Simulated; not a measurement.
C12O13Zn4, a metal–organic framework on the MOF-5 net (Zn4O nodes joined by acetylenedicarboxylate linkers, pores empty), in space group Fm-3m (No. 225; Pearson symbol cF232) at seven volumes, PBE+D3(BJ) in a plane-wave PAW code, atoms relaxed at each in a fixed cubic cell. One row is withheld.

```tsv
V (Å³/atom)	P (GPa)	gap on the k-mesh (eV)
45.463	2.52	3.13
46.961	1.56	3.16
48.460	0.72	3.19
49.959	0.00	3.22
51.458	-0.62	3.25
52.956	-1.15	3.27
54.455	?	?
```

Task: Fit the shown pressures and predict the withheld one.

Result: P = (3/2)B₀(x^(7/2) − x^(5/2))[1 + (3/4)(B′ − 4)(x − 1)] with x = (V₀/V)^(2/3). Least squares on the six rows gives V₀ = 49.964 Å³/atom, B₀ = 22.2 GPa, B′ = 3.92. At V = 54.455, x = 0.9442 and P = -1.61 GPa. The run itself gave -1.60 GPa.

Task: Do the same for the gap.

Result: A parabola in y = ln(V/V₀) gives E_g = 3.22 + (0.9)y + (0)y² eV; at y = 0.0861 that is 3.30 eV. The run gave 3.29 eV.

A made-up cell: the framework was built from its nodes and linkers on the MOF-5 net; neither database checked (COD, Materials Project) lists it. Its standing as an ambient phase is unchecked. The cell was relaxed with PBE+D3(BJ) under the symmetry of its start; its stability against distortions is not shown here.

Potentials: the later of the program's two PAW sets.
